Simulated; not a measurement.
## How far is this Ti₃O from the hull?

Theory: DFT PBE, scalar-relativistic, plane waves, PAW. All cells share a 420 eV cutoff and Γ-centred k meshes spaced at most about 0.3 Å⁻¹ (about 0.25 or finer for metals, 2π included). No spin polarisation.

Formation energies are uncorrected and refer to the elements' standard structures at the same level (O₂ as a molecule).

These are static total energies at zero pressure.

The competitors are the elements and 17 reference phases of this chemical system (from databases or known types, among them Ti10O13, Ti2O, Ti2O3, Ti3O, Ti3O2, Ti3O4, Ti3O5, Ti4O3), relaxed at the same level; some compounds that the Crystallography Open Database lists (Ti9O17) aren't among them, so the margin is a lower bound.

The candidate was reached from: random cell.

```cif
data_structure
_symmetry_space_group_name_H-M 'P 1'
_symmetry_Int_Tables_number 1
_cell_length_a 5.5187
_cell_length_b 5.5187
_cell_length_c 5.5187
_cell_angle_alpha 149.370
_cell_angle_beta 135.539
_cell_angle_gamma 54.956
_cell_volume 59.60
loop_
_atom_site_label
_atom_site_type_symbol
_atom_site_fract_x
_atom_site_fract_y
_atom_site_fract_z
_atom_site_occupancy
Ti1 Ti 0.69794 0.19794 0.50000 1
Ti2 Ti 0.30206 0.80206 0.50000 1
Ti3 Ti 0.00000 0.00000 0.00000 1
O1 O 0.50000 0.00000 0.50000 1
```

Question: Is it stable, and against what?

Answer: Not the lowest form: another structure of the same formula lies lower. Its formation energy is -1.102 eV/atom. The lowest competing phase at this composition is this:

| phase | space group | source | share of atoms | ΔE_f (eV/atom) |
| --- | --- | --- | --- | --- |
| Ti3O | P-31c (No. 163) | Materials Project | 1.0000 | -1.397 |

The candidate lies 0.29 eV/atom above this phase (0.30 eV/atom from unrounded values). Its margin to the true hull is at least that. The candidate matches no cell in the subsets of the Crystallography Open Database and the Materials Project at hand. The margin is far too high for a likely synthesis.
